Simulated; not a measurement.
CaC$_{2}$:
Space group I4/mmm (No. 139); a = b = 3.8903 Å, c = 6.3914 Å, α = β = γ = 90.00°

| atom | site | symmetry | x | y | z |
|---|---|---|---|---|---|
| Ca | 2a | 4/mmm | 0.0000 | 0.0000 | 0.0000 |
| C | 4e | 4mm | 0.0000 | 0.0000 | 0.4014 |
(The calculation used a cell of 3 atoms; values per cell refer to that cell.)

Relaxed with PBE (plane waves, PAW). Indices refer to the conventional cell of I4/mmm, a = 3.890 Å, b = 3.890 Å, c = 6.391 Å, α = 90.00°, β = 90.00°, γ = 90.00°.

**Question.** Simulate the powder diffraction pattern (Cu Kα, λ = 1.54184 Å; lines above 1 %) up to 2θ = 90°.

**Answer.** Simulated powder pattern, Cu Kα, λ = 1.54184 Å (kinematic, ideal powder, no thermal factors, no anomalous dispersion; the 30 strongest lines at most, above 1 %, up to 2θ = 90°):

```tsv
2θ (°)	d (Å)	I/Imax (%)	hkl
26.83	3.323	45	(101)
27.92	3.196	46	(002)
32.55	2.751	100	(110)
43.40	2.085	49	(112)
46.70	1.945	31	(200)
48.73	1.869	32	(103)
54.68	1.679	15	(211)
55.29	1.662	22	(202)
57.69	1.598	1.6	(004)
67.83	1.382	3.8	(114)
68.18	1.375	8.1	(220)
69.79	1.348	19	(213)
74.69	1.271	2.7	(301)
75.21	1.263	7.6	(222)
77.27	1.235	2.6	(204)
77.61	1.230	11	(310)
78.81	1.214	10	(105)
84.36	1.148	11	(312)
88.21	1.108	4.9	(303)
```

The workflow started from a Materials Project entry (that database holds measured and hypothetical structures alike); the Crystallography Open Database copy checked does not list it. COD files the formula under space group No. 2, so this cell is another polymorph or a model. Its standing as an ambient phase is unchecked. The cell was relaxed with PBE under the symmetry of its start; whether a distortion lowers the energy is not shown.

Potentials: the later of the program's two PAW sets.
